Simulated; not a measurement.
Data:

GePd2:
```cif
data_Ge3Pd6
_chemical_formula_sum 'Ge3 Pd6'
_space_group_name_H-M_alt 'P 1'
_space_group_IT_number 1
_cell_length_a 6.79230
_cell_length_b 6.79230
_cell_length_c 3.47188
_cell_angle_alpha 90.000
_cell_angle_beta 90.000
_cell_angle_gamma 120.000
loop_
_space_group_symop_operation_xyz
  'x, y, z'
loop_
_atom_site_label
_atom_site_type_symbol
_atom_site_fract_x
_atom_site_fract_y
_atom_site_fract_z
_atom_site_occupancy
Ge1 Ge 0.66667 0.33333 0.00000 1
Ge2 Ge 0.33333 0.66667 0.00000 1
Ge3 Ge 0.00000 0.00000 0.50000 1
Pd1 Pd 0.60885 0.00000 0.50000 1
Pd2 Pd 0.39115 0.39115 0.50000 1
Pd3 Pd 0.00000 0.60885 0.50000 1
Pd4 Pd 0.00000 0.26968 0.00000 1
Pd5 Pd 0.26968 0.00000 0.00000 1
Pd6 Pd 0.73032 0.73032 0.00000 1
```

This is the PBE-relaxed structure.

Question: All from the unnamed program at the PBE level (PAW), unless another level is named. Predict the electronic character.

Answer: metallic (no gap).

Question: What about the density of states at the Fermi level?

Answer: 0.22 states/eV per atom (mean over ±0.08 eV).

Question: And the formation energy from the elements (no fitted shifts)?

Answer: -0.53 eV/atom.

Space group P-62m. The first step of the workflow began from a Materials Project structure, measured or hypothetical; the Crystallography Open Database copy checked does not list it. Whether it is the stable phase at ambient conditions was not checked. The cell was relaxed with PBE under the symmetry of its start; whether a distortion lowers the energy is not shown. No spin polarisation was allowed. The references are the lowest solids computed at this level, not always the standard phases. Scalar-relativistic: spin–orbit coupling is off unless named, which matters more the heavier the elements.

Potentials: the earlier of the program's two PAW sets.
